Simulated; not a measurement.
**AlN: computed property card**

AlN:
```
CELL_PARAMETERS angstrom
      0.00000     2.02263     2.02263
      2.02263     0.00000     2.02263
      2.02263     2.02263     0.00000
ATOMIC_POSITIONS crystal
  Al 0.50000 0.50000 0.50000
  N  0.00000 0.00000 0.00000
```

Space group Fm-3m (No. 225), rock salt; conventional cell a = b = c = 4.0453 Å, α = β = γ = 90.00°.

Method: DFT-PBEsol with PAW potentials. Geometry: relaxed at this level of theory. Other levels are named where they apply.

Cell and energy:

```yaml
volume_per_atom: 8.27 Å³
density: 4.11 g/cm³
Formation energy from the elements (no fitted shifts): -1.36 eV/atom
```

Electronic structure:

```yaml
band_gap: 4.55 eV (indirect)
valence_band_maximum: at Γ
conduction_band_minimum: at X (3 equivalent valleys)
smallest_direct_gap_on_the_standard_path: 5.63 eV
electron_effective_mass: 0.33, 0.33, 0.58 mₑ (principal values)
Hole effective mass, band 1 of 3 at the edge: 0.91 along [100], 6.1 along [110], 2.1 along [111] (mₑ)
Hole effective mass, band 2 of 3 at the edge: 0.91 along [100], 0.91 along [110], 2.1 along [111] (mₑ)
Hole effective mass, band 3 of 3 at the edge: 0.33 along [100], 0.25 along [110], 0.23 along [111] (mₑ)
HSE06 gap on the PBEsol cell: 6.02 eV
```

Mechanics:

```yaml
Bulk modulus (Birch–Murnaghan fit): 263 GPa
Pressure derivative B′: 4.0
Elastic constants (relaxed ions, GPa): C11 = 453, C12 = 168, C44 = 312
mechanical_stability: stable (all eigenvalues of C positive)
hill_bulk_and_shear_moduli: 263 and 228 GPa
Young's modulus: 530 GPa
Poisson's ratio: 0.16
debye_temperature_from_the_elastic_constants: 1210 K
```

Dielectric response:

```yaml
Electronic dielectric constant ε∞ (DFPT): 5.17
Born charges (a third of the trace): Al +2.97, N -2.97 e
```

This is a known high-pressure phase of the composition, computed here at zero pressure and temperature. The cell was relaxed with PBEsol under the symmetry of its start; its stability against distortions is not shown here. The references are the lowest solids computed at this level, not always the standard phases (solids in place of the gases).

Potentials: the later of the program's two PAW sets.
